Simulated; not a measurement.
A starting guess for Bi₂Te₃:

```
CELL_PARAMETERS angstrom
      5.06707     0.00000     0.00000
     -2.53353     4.38821     0.00000
      0.00000     0.00000     7.89526
ATOMIC_POSITIONS crystal
  Bi 0.33333 0.66667 0.24670
  Bi 0.66667 0.33333 0.75330
  Te 0.00000 0.00000 0.00000
  Te 0.33333 0.66667 0.64700
  Te 0.66667 0.33333 0.35300
```

What pressure and largest force component does plane-wave PAW PBE find here?

2.4 GPa and 0.68 eV/Å.

Cell and atoms are relaxed under the start's symmetry. What changes?

The volume grows by 7.7 % and the energy changes by -241 meV/atom; space group P-3m1. Structure at the end of this first relaxation, on a coarse k-mesh:
```
CELL_PARAMETERS angstrom
      4.43248     0.00000     0.00000
     -2.21624     3.83864     0.00000
      0.00000     0.00000    11.11611
ATOMIC_POSITIONS crystal
  Bi 0.33333 0.66667 0.18513
  Bi 0.66667 0.33333 0.81487
  Te 0.00000 0.00000 0.00000
  Te 0.33333 0.66667 0.65965
  Te 0.66667 0.33333 0.34035
```

The cell is a constructed one: a structure type filled with these elements; neither database checked (COD, Materials Project) lists it. It is not the phase usual at ambient conditions (space group No. 166). The cell was relaxed with PBE under the symmetry of its start; its stability against distortions is not shown here. Scalar-relativistic: spin–orbit coupling is off unless named, which matters more the heavier the elements.

Potentials: the earlier of the program's two PAW sets.
